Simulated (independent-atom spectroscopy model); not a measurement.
X-ray reflectivity of PbS / SiO₂

Simulated: specular X-ray reflectivity by Parratt recursion with Névot-Croce roughness and Henke factors; no beam divergence or background; θ is the grazing angle of incidence, not 2θ. Photon energy 8047.8 eV; layers from the top.

```tsv
layer	density (g/cm³)	thickness (nm)	roughness of its top (nm)
PbS	7.31	2.41	0.66
SiO₂	2.2	substrate	0.35
```

(θ (°), log₁₀ R): (0.100, -0.03), (0.150, -0.05), (0.200, -0.09), (0.250, -0.68), (0.300, -0.98), (0.350, -1.19), (0.400, -1.36), (0.450, -1.51), (0.500, -1.64), (0.550, -1.77), (0.600, -1.89), (0.650, -2.00), (0.700, -2.12), (0.750, -2.23), (0.800, -2.34), (0.850, -2.46), (0.900, -2.57), (0.950, -2.69), (1.000, -2.80), (1.050, -2.93), (1.100, -3.05), (1.150, -3.18), (1.200, -3.31), (1.250, -3.45), (1.300, -3.60), (1.350, -3.75), (1.400, -3.91), (1.450, -4.08), (1.500, -4.26), (1.550, -4.45), (1.600, -4.65), (1.650, -4.87), (1.700, -5.09), (1.750, -5.30), (1.800, -5.46), (1.850, -5.56), (1.900, -5.57), (1.950, -5.54), (2.000, -5.50), (2.050, -5.46)

The reflectivity stays below one half from 0.25° on. Away from its ends the grid shows 1 minimum deeper than 0.02 in log₁₀ R, and log₁₀ R is -5.5 at 2.05°.
